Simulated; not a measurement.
Input and command of a calculation (plane waves; scalar-relativistic PAW potentials unless the input names others):

```yaml
crystal:
  lattice:
    - [0.0, 2.7161686199, 2.7161686199]
    - [2.7161686199, 0.0, 2.7161686199]
    - [2.7161686199, 2.7161686199, 0.0]
  atoms:
    - { symbol: Sn, position: [0.0, 0.0, 0.0] }
    - { symbol: Se, position: [0.5, 0.5, 0.5] }
basis:
  ecutwfc: 420
kpoints:
  mp_grid: { grid: [12, 12, 12] }
hamiltonian:
  xc: lda
scf:
  occupations: { method: gaussian, width: 2.0 }
  max_iter: 100
output:
  forces: true
  eigenvalues: true
  stress: true
relax:
  adjacent_minimum: "off"
  f_tol: 0.001
  max_steps: 60
  cell: { stress_tol: 0.02, p_target: 25.0 }
```

```bash
dft run input.yaml --threads 1 --pin off --max-ram 3072MiB --backend cpu --events-out ev --progress --plain --runs-dir out
```

Abridged log:
```
Basis set: ecut = 420 eV, 749 PW (Γ)
Bands: 23, of which v1, the nominal top of the filled ones, is band 15 counted from 1 (14 counted from 0)
Symmetry: 48 space group operations
k-points: 72 of 1728
SCF iter   1: F=—  HF=-11263.587918 eV  |F-HF|=—  |Δ(HF+E_count)|=         —  Δρ=5.93e-3  dr2=9.01e-3  ethr=1.77e-3  ⟨swp⟩=5.2  Hψ=7293  notcnv=0
SCF iter   2: F=—  HF=-11263.582654 eV  |F-HF|=—  |Δ(HF+E_count)|=   5.26e-3  Δρ=3.43e-3  dr2=3.27e-3  ethr=3.00e-5  ⟨swp⟩=2.4  Hψ=2954  notcnv=0
SCF iter   3: F=—  HF=-11263.581724 eV  |F-HF|=—  |Δ(HF+E_count)|=   9.31e-4  Δρ=8.65e-4  dr2=3.01e-4  ethr=1.09e-5  ⟨swp⟩=2.0  Hψ=2016  notcnv=0
SCF iter   4: F=—  HF=-11263.581662 eV  |F-HF|=—  |Δ(HF+E_count)|=   6.18e-5  Δρ=2.56e-4  dr2=1.25e-5  ethr=1.00e-6  ⟨swp⟩=2.0  Hψ=2438  notcnv=0
SCF iter   5: F=—  HF=-11263.581647 eV  |F-HF|=—  |Δ(HF+E_count)|=   1.50e-5  Δρ=4.84e-5  dr2=5.74e-7  ethr=4.17e-8  ⟨swp⟩=2.0  Hψ=2837  notcnv=0
SCF iter   6: F=—  HF=-11263.581647 eV  |F-HF|=—  |Δ(HF+E_count)|=   1.76e-7  Δρ=1.02e-5  dr2=3.19e-8  ethr=3.33e-10  ⟨swp⟩=6.1  Hψ=7753  notcnv=0
SCF iter   7: F=-11263.581647 eV  HF=-11263.581647 eV  |F-HF|=2.99e-9  |Δ(HF+E_count)|=   4.66e-8  Δρ=3.99e-6  dr2=4.42e-9  ethr=1.06e-10  ⟨swp⟩=4.0  Hψ=5270  notcnv=0
SCF 1 converged in 7 iterations: F = -11263.581647 eV  dr2 = 4.42e-9
relax step   1: F+E_penalty+E_count = -11263.58164694 eV  Δ(F+E_penalty+E_count) = +0.000e0 eV  max|allowed force component| = 9.926e-30 eV/Å  Δτ_max = 0.0000 Å  P = +24.298 GPa  Ω = 40.077 Å³  (7 SCF iters, dr2 threshold 1.00e-7 eV, accepted)
Crystal: 2 atoms, lattice volume = 39.569 Å³
Initial density: handed on by an earlier stage of this run
Initial wavefunctions: those handed on with the density
SCF iter   1: F=—  HF=-11263.501660 eV  |F-HF|=—  |Δ(HF+E_count)|=         —  Δρ=4.30e-4  dr2=6.83e-5  ethr=3.45e-7  ⟨swp⟩=3.1  Hψ=8911  notcnv=0
   ...
SCF iter   6: F=—  HF=-11263.553365 eV  |F-HF|=—  |Δ(HF+E_count)|=   2.83e-9  Δρ=1.10e-6  dr2=2.36e-10  ethr=2.03e-11  ⟨swp⟩=2.0  Hψ=2757  notcnv=0
SCF iter   7: F=—  HF=-11263.553365 eV  |F-HF|=—  |Δ(HF+E_count)|=  1.56e-10  Δρ=1.16e-7  dr2=3.93e-12  ethr=1.00e-12  ⟨swp⟩=2.8  Hψ=2928  notcnv=0
SCF iter   8: F=-11263.553365 eV  HF=-11263.553365 eV  |F-HF|=3.64e-12  |Δ(HF+E_count)|=    0.00e0  Δρ=3.22e-8  dr2=2.79e-13  ethr=1.00e-12  ⟨swp⟩=5.0  Hψ=5508  notcnv=0
SCF 3 converged in 8 iterations: F = -11263.553365 eV  dr2 = 2.79e-13
relax step   3: F+E_penalty+E_count = -11263.55336491 eV  Δ(F+E_penalty+E_count) = +2.828e-2 eV  max|allowed force component| = 3.813e-30 eV/Å  Δτ_max = 0.0000 Å  P = +24.992 GPa  Ω = 39.893 Å³  energy of the carried Pulay correction = +7.500e-5 eV  (8 SCF iters, accepted)
Initial wavefunctions: pseudopotential atomic-orbital guess (no wavefunctions were taken with the density)
SCF iter   1: F=—  HF=-11263.553292 eV  |F-HF|=—  |Δ(HF+E_count)|=         —  Δρ=4.92e-6  dr2=1.26e-9  ethr=2.43e-7  ⟨swp⟩=3.1  Hψ=11587  notcnv=0
SCF iter   2: F=—  HF=-11263.553291 eV  |F-HF|=—  |Δ(HF+E_count)|=   7.51e-7  Δρ=2.76e-6  dr2=5.91e-10  ethr=4.21e-12  ⟨swp⟩=2.9  Hψ=3479  notcnv=0
SCF iter   3: F=—  HF=-11263.553291 eV  |F-HF|=—  |Δ(HF+E_count)|=  3.00e-10  Δρ=8.19e-7  dr2=9.37e-11  ethr=1.97e-12  ⟨swp⟩=2.5  Hψ=2518  notcnv=0
SCF iter   4: F=—  HF=-11263.553291 eV  |F-HF|=—  |Δ(HF+E_count)|=  1.27e-11  Δρ=1.44e-7  dr2=5.98e-12  ethr=1.00e-12  ⟨swp⟩=1.0  Hψ=1656  notcnv=0
SCF iter   5: F=-11263.553291 eV  HF=-11263.553291 eV  |F-HF|=3.64e-12  |Δ(HF+E_count)|=  3.64e-12  Δρ=3.86e-8  dr2=4.66e-13  ethr=1.00e-12  ⟨swp⟩=5.0  Hψ=5792  notcnv=0
SCF 4 converged in 5 iterations: F = -11263.553291 eV  dr2 = 4.66e-13
SCF converged after 5 iterations
Free energy (F): -11263.553291 eV
Harris-Foulkes:  -11263.553291 eV  (|F-HF|=3.64e-12)
Internal energy: -11262.122241 eV  (E = F + TS)
E sigma→0 (E₀):  -11262.837766 eV
Entropy (-TS):   -1.431051 eV (-715.525 meV/atom)
Fermi energy:    14.247584 eV
--- Forces (eV/Å), atoms counted from 1 ---
  atom   1  Sn     0.00000000     0.00000000     0.00000000
  atom   2  Se     0.00000000     0.00000000     0.00000000
--- Stress (GPa, compression-positive) ---
       24.992642       0.000000       0.000000
        0.000000      24.992642       0.000000
        0.000000       0.000000      24.992642
  P = ⅓ Tr σ = 24.9926 GPa (249.926 kbar)
--- Relaxed structure (3 steps of the walk, 2 accepted, 1 SCFs on fresh bases) ---
  F+E_penalty+E_count = -11263.55329126 eV   max|allowed force component| = 1.315e-29 eV/Å   (the final SCF, on the basis selected at the relaxed cell)
  cell:  # Å, volume = 39.8931 Å³
    - [0.0, 2.71199737, 2.71199737]
    - [2.71199737, 0.0, 2.71199737]
    - [2.71199737, 2.71199737, 0.0]
  atoms:
    - { symbol: Sn, position: [0.0, 0.0, 0.0] }
    - { symbol: Se, position: [0.49999999, 0.49999999, 0.49999999] }
```

Task: What should be changed?

Result: The fault is a smearing of electronvolts (scf.occupations: {"method": "fixed"} → {"method": "gaussian", "width": 2.0}, the first being the value of the sound run). Setting it back cures it. A reference run from the same start on usual settings converged, and the end of its own relaxation has a relaxed volume of 20.02 Å³/atom, pressure 25.00 GPa, largest force 0.000 eV/Å, gap on the mesh 0.12 eV (its cell was held, or driven to that pressure on purpose).

Time: 4.7 s on 1 thread of AMD EPYC 9R45 96-Core Processor (Zen 5), on a shared host, peak memory 0.42 GiB.